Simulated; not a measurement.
ZnInNO:
Space group P3m1 (No. 156); a = b = 3.450 Å, c = 5.397 Å, α = β = 90.00°, γ = 120.00°

| atom | site | symmetry | x | y | z |
|---|---|---|---|---|---|
| In | 1b | 3m. | 0.3333 | 0.6667 | 0.5109 |
| Zn | 1c | 3m. | 0.6667 | 0.3333 | 0.9969 |
| O | 1b | 3m. | 0.3333 | 0.6667 | 0.1112 |
| N | 1c | 3m. | 0.6667 | 0.3333 | 0.6309 |

Relaxed at zero pressure with the unnamed program at the r²SCAN level (PAW).

Q: The volume is raised by 9 % and shape and atoms relax at that volume. What pressure results, and how do the axes share the change?

A: -9.8 GPa; a 2.7 %, b 2.7 %, c 3.3 %; the energy rises by 41 meV/atom.

Q: The gap sampled on the k-mesh is 0.28 eV before. And after?

A: 0.14 eV.

Q: Give the new structure.

A: 
Space group P3m1 (No. 156); a = b = 3.543 Å, c = 5.577 Å, α = β = 90.00°, γ = 120.00°

```tsv
atom	site	symmetry	x	y	z
In	1b	3m.	0.3333	0.6667	0.5108
Zn	1c	3m.	0.6667	0.3333	0.9930
O	1b	3m.	0.3333	0.6667	0.1157
N	1c	3m.	0.6667	0.3333	0.6305
```

The phase is kept; no other phase was compared at this pressure.

The start of the workflow was typed in or built on a structure type; neither database checked (COD, Materials Project) lists it. Whether it is the stable phase at ambient conditions was not checked. Symmetry was held in the r²SCAN relaxation; its stability against distortions is not shown here. Scalar-relativistic: spin–orbit coupling is off unless named, which matters more the heavier the elements.

Potentials: the earlier of the program's two PAW sets. The files were generated under PBE; for other functionals the program regenerates the frozen cores, and for LDA and PBEsol the local potential too.
